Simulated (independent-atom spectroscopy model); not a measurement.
## TbRh₂: ion backscattering

Material: TbRh₂, density 11.527 g/cm³ (from a cell in the Crystallography Open Database). Calculated for a thin film: kinematic factor at the mean atomic weight, Rutherford cross section in the laboratory frame with L'Ecuyer screening, area = atoms × cross section. Energy loss, isotope splitting and nuclear resonances are left out, resolution is ideal, and atoms about as light as the ion give no peak.

Conditions: 2 MeV ⁴He ions, scattering angle 165°.

```tsv
energy (keV)	assignment	relative intensity	kinematic factor	cross section (b/sr)
1716	Rh	96.2	0.8581	2.69
1811	Tb	100.0	0.9057	5.59
```

Question: How do the shares of the listed intensity compare with the atomic fractions?

Answer: Tb: 51.0 % of the intensity, 33.3 % of the atoms; Rh: 49.0 % of the intensity, 66.7 % of the atoms. The Rutherford cross section grows roughly as Z².
